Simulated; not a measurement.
# From the elastic tensor of ScPd at 5 GPa (stress–strain coefficients) to moduli and sound speeds

Method: DFT PBEsol, scalar-relativistic, plane waves, PAW. Cutoff 420 eV, 14×14×14 k-points (Γ-centred), Fermi-Dirac smearing of 0.15 eV. No spin polarisation.

It takes space group Pm-3m (No. 221, cubic). The conventional cell has a = 3.227 Å, b = 3.227 Å, c = 3.227 Å, α = 90.00°, β = 90.00°, γ = 90.00°. Sc (site symmetry m-3m) is surrounded by 8 Pd at 2.79 Å. Pd (site symmetry m-3m) is surrounded by 8 Sc at 2.79 Å.

In a metal, frequencies and elastic constants depend on the k mesh and the smearing, soft modes and shear constants most. Other phases may be more stable at this pressure.

Relaxed-ion constants (GPa, on the Cartesian axes of the calculation):
C11 = 190.5, C12 = 121.1, C13 = 121.1, C22 = 190.5, C23 = 121.1, C33 = 190.5, C44 = 54.8, C55 = 54.8, C66 = 54.8 GPa; the others vanish.

Density 7.481 g/cm³; 2 atoms in 33.60 Å³.

The values that follow are for a polycrystal of randomly turned grains, by Hill's mean where one number stands.

With S = C⁻¹: B_V = (C11+C22+C33+2(C12+C13+C23))/9, G_V = (C11+C22+C33−C12−C13−C23+3(C44+C55+C66))/15, 1/B_R = S11+S22+S33+2(S12+S13+S23), 15/G_R = 4(S11+S22+S33−S12−S13−S23)+3(S44+S55+S66); Hill is their mean. Then v_l = √((B+4G/3)/ρ), v_t = √(G/ρ), v_m = [(2/v_t³+1/v_l³)/3]^(−1/3) and Θ = (ħ/k_B)·v_m·(6π²n/V)^(1/3) for n atoms in the volume V; E = 9BG/(3B+G), ν = (3B−2G)/(2(3B+G)) and A^U = 5G_V/G_R + B_V/B_R − 6.

| Quantity | Value |
| --- | --- |
| Bulk modulus, Voigt / Reuss / Hill | 144.2 / 144.2 / 144.2 GPa |
| Shear modulus, Voigt / Reuss / Hill | 46.8 / 44.5 / 45.6 GPa |
| Young's modulus | 124 GPa |
| Poisson ratio | 0.357 |
| Pugh ratio B/G | 3.16 |
| Universal anisotropy index | 0.26 |
| Longitudinal and transverse sound speeds | 5235 and 2470 m/s |
| Debye temperature from the mean sound speed | 323 K |

Cost: 1 run of about 1.8 core-minutes, on Arm Neoverse V1 (shared hosts).